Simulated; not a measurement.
V$_{2}$SiN:
Space group P6₃/mmc (No. 194); a = b = 2.8936 Å, c = 12.0073 Å, α = β = 90.00°, γ = 120.00°

| atom | site | symmetry | x | y | z |
|---|---|---|---|---|---|
| V | 4f | 3m. | 0.3333 | 0.6667 | 0.0894 |
| Si | 2d | -6m2 | 0.6667 | 0.3333 | 0.2500 |
| N | 2a | -3m. | 0.0000 | 0.0000 | 0.0000 |

Relaxed at zero pressure with PBEsol (plane waves, PAW).

Problem. The volume is lowered by 9 % and shape and atoms relax at that volume. What pressure results, and how do the axes share the change?

Solution. 24.9 GPa; a -4.0 %, b -4.0 %, c -1.3 %; the energy rises by 70 meV/atom.

Problem. Give the new structure.

Solution. 
Space group P6₃/mmc (No. 194); a = b = 2.7780 Å, c = 11.8552 Å, α = β = 90.00°, γ = 120.00°

| atom | site | symmetry | x | y | z |
|---|---|---|---|---|---|
| V | 4f | 3m. | 0.3333 | 0.6667 | 0.0926 |
| Si | 2d | -6m2 | 0.6667 | 0.3333 | 0.2500 |
| N | 2a | -3m. | 0.0000 | 0.0000 | 0.0000 |

The phase is kept; no other phase was compared at this pressure.

Space group P6_3/mmc. The start of the workflow was typed in or built on a structure type; neither database checked (COD, Materials Project) lists it. Its standing as an ambient phase is unchecked. The cell was relaxed with PBEsol under the symmetry of its start; its stability against distortions is not shown here. The workflow began spin-polarised and lost its moments.

Potentials: the earlier of the program's two PAW sets. The files were generated under PBE; for other functionals the program regenerates the frozen cores, and for LDA and PBEsol the local potential too.
